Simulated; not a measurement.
MgS:
```yaml
crystal:
  lattice:
    - [0.00000, 2.84874, 2.84874]
    - [2.84874, 0.00000, 2.84874]
    - [2.84874, 2.84874, 0.00000]
  atoms:
    - { symbol: S, position: [0.75000, 0.75000, 0.75000] }
    - { symbol: Mg, position: [0.00000, 0.00000, 0.00000] }
```

Cartesian axes are those of the cell as given.

**Question.** Give the proper piezoelectric stress tensor with relaxed ions from the unnamed program at the PBE level (PAW).

**Answer.** In C/m², rows x, y, z, Voigt columns; mesh uncertainty up to 0.00.
```
 0.00   0.00   0.00  -0.27   0.00   0.00
 0.00   0.00   0.00   0.00  -0.27   0.00
 0.00   0.00   0.00   0.00   0.00  -0.27
```

The elastic tensor of the same run (GPa):

```
69.6  48.0  48.0   0.0   0.0   0.0
48.0  69.6  48.0   0.0   0.0   0.0
48.0  48.0  69.6   0.0   0.0   0.0
 0.0   0.0   0.0  29.6   0.0   0.0
 0.0   0.0   0.0   0.0  29.6   0.0
 0.0   0.0   0.0   0.0   0.0  29.6
```

**Question.** Convert to strain constants d = e·S.

**Answer.** In pC/N:
```
 0.0   0.0   0.0  -9.0   0.0   0.0
 0.0   0.0   0.0   0.0  -9.0   0.0
 0.0   0.0   0.0   0.0   0.0  -9.0
```

Space group F-43m (zinc blende). The cell is a constructed one: a structure type filled with these elements; the Crystallography Open Database copy checked does not list it. COD files the formula under space group No. 225, so this cell is another polymorph or a model. Its standing as an ambient phase is unchecked. The PBE relaxation kept the symmetry of its start; phonons on a q-mesh show no instability.

Potentials: the later of the program's two PAW sets.
